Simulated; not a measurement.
Frames from the relaxation of a relaxed FeNi cell, doubled along one cell vector, shaken by Gaussian noise of σ = 0.08 Å a coordinate, as extended XYZ (Å, eV, eV/Å, GPa with compression positive). These are PBEsol (plane waves to 420 eV, PAW, scalar-relativistic) values and carry that method's errors. Γ-centred k-mesh 8×15×4 on the run's cell (coarser than for final values), Fermi–Dirac smearing 0.05 eV.

```xyz
8
Lattice="4.9441 0.0000 0.0000 -1.2360 2.1408 0.0000 0.0000 0.0000 8.1303" Properties=species:S:1:pos:R:3:forces:R:3 pbc="T T T" step=1 free_energy=-41014.251 pressure=5.4 accepted=T
Fe     1.2158     0.5918     1.9929    0.9315    1.5487    1.1600
Fe     3.6399     0.9191     1.9701   -0.7671   -2.1096    1.5930
Fe    -0.0631     1.4374     6.1310    1.1841    0.2207    0.5306
Fe     2.5043     1.5194     6.0134   -1.1448   -0.8167    1.6068
Ni     0.0861    -0.1462     4.2070   -0.1456    0.9483   -1.7523
Ni     2.4705    -0.0010     4.1341    0.0263   -0.4127   -0.9997
Ni     0.0798    -0.0382     0.1272   -1.3254    0.1512   -2.1752
Ni     2.4059    -0.0557    -0.0526    1.2409    0.4701    0.0368
8
Lattice="4.9529 -0.0083 -0.0012 -1.2418 2.1344 0.0050 -0.0020 0.0180 8.1111" Properties=species:S:1:pos:R:3:forces:R:3 pbc="T T T" step=2 free_energy=-41014.748 pressure=3.6 accepted=T
Fe     1.2185     0.6204     2.0099    0.5723    1.1445    0.6803
Fe     3.6490     0.8536     2.0013   -0.3760   -1.5520    0.9461
Fe    -0.0462     1.4523     6.1150    0.7463    0.1096    0.3183
Fe     2.4891     1.5000     6.0280   -0.6824   -0.5379    1.0908
Ni     0.0652    -0.0966     4.1594   -0.1880    0.6890   -1.1276
Ni     2.4756    -0.0020     4.0972    0.0408   -0.2864   -0.6428
Ni     0.0612    -0.0394     0.0987   -0.9212    0.1204   -1.3652
Ni     2.4358    -0.0452    -0.0381    0.8082    0.3129    0.0999
8
Lattice="4.9648 -0.0006 -0.0018 -1.2414 2.1372 0.0033 -0.0030 0.0110 8.1409" Properties=species:S:1:pos:R:3:forces:R:3 pbc="T T T" step=3 free_energy=-41015.227 pressure=-0.6 accepted=T
Fe     1.2374     0.7023     2.0510    0.0024    0.0042    0.0161
Fe     3.7199     0.7023     2.0497   -0.0064   -0.0099    0.0294
Fe    -0.0044     1.4329     6.1245    0.0064    0.0009    0.0040
Fe     2.4785     1.4345     6.1225   -0.0079   -0.0129    0.0094
Ni    -0.0057     0.0023     4.0876    0.0095   -0.0043   -0.0132
Ni     2.4773     0.0024     4.0857   -0.0025   -0.0097   -0.0023
Ni    -0.0005    -0.0148     0.0208   -0.0141    0.0271   -0.0439
Ni     2.4789    -0.0112     0.0143    0.0124    0.0045    0.0004
```

The path has 8 moves and ends in P6₃/mmc (No. 194) (NiAs type), 0.12 eV/atom below its start. Free energies are of the whole cell and compare only within this code, potentials and settings. Spin-polarised start, with parallel moments on Fe. Spin state reached: ferromagnetic (net 1.55 μB/atom), from parallel starting moments; other spin orders were not run from this start.

The end of the path is a generated cell of FeNi: the first start was made by placing the elements on the sites of a structure type, and the end was not matched to a known phase here, so it may be hypothetical.
